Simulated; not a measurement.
# CsC: balancing the decomposition

Level of theory: DFT PBE, scalar-relativistic, plane waves, PAW. All cells share a 420 eV cutoff and Γ-centred k meshes spaced at most about 0.3 Å⁻¹ (about 0.25 or finer for metals, 2π included). No spin polarisation.

Formation energies are uncorrected and refer to the elements' standard structures at the same level.

All energies are static (0 K, no zero-point motion). In CsC8 P6/mmm an odd number of electrons in the primitive cell allows no gap without spin; a larger cell or a magnetic state could open one. The reference form of C is held partly by dispersion forces, which this level lacks.

A trial structure of CsC (reached from: close-packed metal layers stacked ABCB; relaxed: space group P6_3/mmc (No. 194), a = 5.622 Å, c = 8.986 Å) has a formation energy of 0.367 eV/atom. It holds C–C pairs (shortest 1.27 Å). At its composition the lowest mixture among the elements and 1 reference phase computed alike (known compounds that weren't computed, and may change it: CsC10) consists of these:

| phase | source | ΔE_f (eV/atom) |
| --- | --- | --- |
| Cs (solid) | element | -0.003 |
| CsC8 (P6/mmm) | Materials Project | -0.052 |

The lowest database cell of Cs (-0.003) lies slightly below the reference, hence the non-zero entry.

**Question.** Write the balanced decomposition and find its energy per atom, per formula unit and per mole of formula units.

**Answer.** Balancing Cs and C gives 8 CsC → 7 Cs + CsC8. The left side holds 16 atoms, and the products take 7/16 (Cs) and 9/16 (CsC8) of them. The mixture therefore lies at 7/16 × (-0.003) + 9/16 × (-0.052) = -0.031 eV/atom. The reaction energy is -0.031 − (0.367) = -0.398 eV/atom. Times 2 atoms that is -0.796 eV per CsC, and times 96.485 it is -77 kJ per mole of CsC. Decomposition is downhill, so the trial structure is unstable against this mixture.
